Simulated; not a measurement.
ZnCdTeSe:
```
ZnCdTeSe
1.0
    2.13483     1.23255     7.09857
   -2.13483     1.23255     7.09857
    0.00000    -2.46509     7.09857
Zn Cd Te Se
1 1 1 1
Direct
  0.36979   0.36979   0.36979
  0.88237   0.88237   0.88237
  0.49271   0.49271   0.49271
  0.00514   0.00514   0.00514
```

Relaxed with PBEsol. Special points in fractions of this cell's reciprocal vectors: Γ (0.000, 0.000, 0.000); T (0.500, 0.500, 0.500); H2 (0.813, 0.187, 0.500); H0 (0.500, -0.187, 0.187); L (0.500, 0.000, 0.000); S0 (0.343, -0.343, 0.000); S2 (0.657, 0.000, 0.343); F (0.500, 0.000, 0.500).

**Question.** List the band energies nearest the Fermi level at these points for PBEsol (plane waves, PAW).

**Answer.** In eV from the Fermi level; about four levels below and three above (degenerate sets whole), none deeper than 8.9 eV; points with the same levels are listed once.

| k | below | above |
|---|---|---|
| Γ | -0.83 -0.10 -0.03 -0.03 | 2.19 4.51 4.58 4.58 |
| T | -1.66 -1.66 -0.19 -0.19 | 0.83 2.78 4.20 |
| H2 | -3.57 -2.91 -2.19 -1.93 | 2.63 2.99 4.05 |
| L | -3.02 -2.72 -2.58 -1.31 | 2.17 3.24 3.87 |
| S0 | -3.64 -2.90 -2.25 -1.93 | 2.58 3.39 3.94 |
| F | -2.77 -2.58 -1.42 -0.98 | 1.26 2.15 2.46 |

Space group R3m. The first step of the workflow began from a Materials Project structure, measured or hypothetical; the Crystallography Open Database copy checked does not list it. Whether it is the stable phase at ambient conditions was not checked. The cell was relaxed with PBEsol under the symmetry of its start; its stability against distortions is not shown here. The Fermi level of a semimetal is unsure by some 0.05 eV on such meshes. Scalar-relativistic: spin–orbit coupling is off unless named, which matters more the heavier the elements.

Potentials: the later of the program's two PAW sets.
